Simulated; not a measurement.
## Competing defect configurations in rutile TiO2, charge 0

Calculated with an electronic-structure code (density functional theory, PAW, plane waves); no spin–orbit coupling unless a column names it. Supercell Ti22Zr2O48, charge 0, a = 9.183 Å, b = 9.183 Å, c = 8.817 Å, α = 90.00°, β = 90.00°, γ = 90.00°, the single k point (¼, ¼, ¼) without its symmetry partners. All starts hold the same atoms, so total energies compare directly. Each was relaxed with PBEsol in a fixed cell; other functionals are single points on PBEsol atoms.

Starts (places in fractions of the cell):
- start 1: Zr started on a Ti site and Zr started on a Ti site, 4.59 Å apart on the ideal sites at (0.500, 0.500, 0.333; 0.000, 0.500, 0.333)
- start 2: Zr started on a Ti site and Zr started on a Ti site, 7.13 Å apart on the ideal sites at (0.500, 0.500, 0.333; 0.000, 0.000, 0.000)
- start 3: Zr started on a Ti site and Zr started on a Ti site, 3.56 Å apart on the ideal sites at (0.500, 0.500, 0.333; 0.250, 0.250, 0.167)
- start 4: Zr started on a Ti site and Zr started on a Ti site, 2.94 Å apart on the ideal sites at (0.500, 0.500, 0.333; 0.500, 0.500, 0.000)

Problem. Which start is likely to end lowest, and by about how much?

Solution. PBEsol: start 1, by 0.07 eV over the next; r²SCAN: start 1, by 0.08 eV over the next; HSE06: start 1, by 0.08 eV over the next.

```tsv
start	PBEsol energy above the lowest (eV)	r²SCAN energy above the lowest (eV)	HSE06 energy above the lowest (eV)	moment (μB; PBEsol, HSE06)	nearest atoms at the end (Å)
start 1	0.00	0.00	0.00	0 (no spin)	O 2.06, O 2.06, O 2.06, O 2.06
start 2	0.10	0.11	0.11	0 (no spin)	O 2.05, O 2.05, O 2.05, O 2.05
start 3	0.07	0.08	0.08	0 (no spin)	O 2.04, O 2.05, O 2.06, O 2.06
start 4	0.32	0.34	0.34	0 (no spin)	O 2.03, O 2.04, O 2.04, O 2.04
```

The functionals agree on the lowest. By HSE06 the Boltzmann weight of the second against the lowest is about 0.4 at 1000 K, before site counts and vibrations. In start 1 the two lie half a cell apart, so each meets a partner on both sides. By HSE06, against the pair started farthest apart (start 2), the nearest (start 4) lies 0.23 eV higher, and the lowest (start 1) binds by 0.11 eV; the far pair isn't yet free of its partner and images.

Nearest atoms count from the first placed atom, else from the first vacant site. Each end is a point of small forces, not tested as a minimum, and a lower structure may exist that no start reached.

Wall times with 72 atoms in the input: r2SCAN single point (4 runs), 10 to 20 s each; PBEsol relaxation (4 runs), 16 to 42 s each; HSE06 single point (4 runs), 52 to 71 s each. They ran on one NVIDIA H100 GPU, with 2 threads of AMD EPYC 7R13. Launch command of the longest: `dft run in.yaml --threads 2 --pin off --max-ram 30400MiB --runs-dir r --events-out ev --progress --plain --backend cuda --devices 0, --max-vram 18GiB`. The times give a sense of scale, and aren't a controlled comparison. The hosts were shared, so the times are rough. The program was a development build.
